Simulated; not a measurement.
The start is a relaxed Ti3AlC cell deformed by the Cartesian strain tensor (xx, yy, zz, yz, xz, xy) = (-0.159, 0.097, -0.041, 0.022, 0.054, 0.042). A full variable-cell relaxation at zero pressure is run with PBEsol (plane waves to 420 eV, PAW, scalar-relativistic). The first steps use a coarse 7×5×6 k-mesh.

Starting cell:
```
CELL_PARAMETERS angstrom
      3.48231     0.17391     0.22360
      0.17391     4.54232     0.09317
      0.22360     0.09317     3.97091
ATOMIC_POSITIONS crystal
  Ti 0.50000 0.50000 0.00000
  Ti 0.00000 0.50000 0.50000
  Ti 0.50000 0.00000 0.50000
  Al 0.00000 0.00000 0.00000
  C  0.50000 0.50000 0.50000
```

**Question.** By how much does the energy per atom fall from start to end?

**Answer.** 0.75 eV/atom.

**Question.** How does the volume change?

**Answer.** +13.7 %, from 12.49 to 14.20 Å³/atom.

**Question.** How do the shortest distances between atoms change?

**Answer.** The closest pairs of elements (up to four, under 3.6 Å), start → end: C–Ti 1.75 → 2.07 Å; Ti–Ti 2.48 → 2.93 Å; Al–Ti 2.48 → 2.93 Å; Al–C 3.32 → 3.59 Å.

**Question.** What band gap does the relaxed structure have at this level?

**Answer.** No gap (metallic).

Relaxed structure:

Space group Pm-3m (No. 221); a = b = c = 4.1407 Å, α = β = γ = 90.00°

```
atom  site  symmetry       x       y       z
----  ----  --------  ------  ------  ------
Ti      3c    4/mm.m  0.0000  0.5000  0.5000
Al      1a      m-3m  0.0000  0.0000  0.0000
C       1b      m-3m  0.5000  0.5000  0.5000
```

Final values are on a 11×11×11 k-mesh of the relaxed cell. The start holds a very short contact (Ti–C 1.75 Å). No spin polarisation in the result. The relaxed primitive cell holds an odd number of electrons. A magnetic state may lie lower.

The run could not lose the symmetry of its start.

All atoms sit on sites fixed by symmetry, so only the cell could relax.

The cell that was disturbed is our relaxation of an entry of Materials Project.
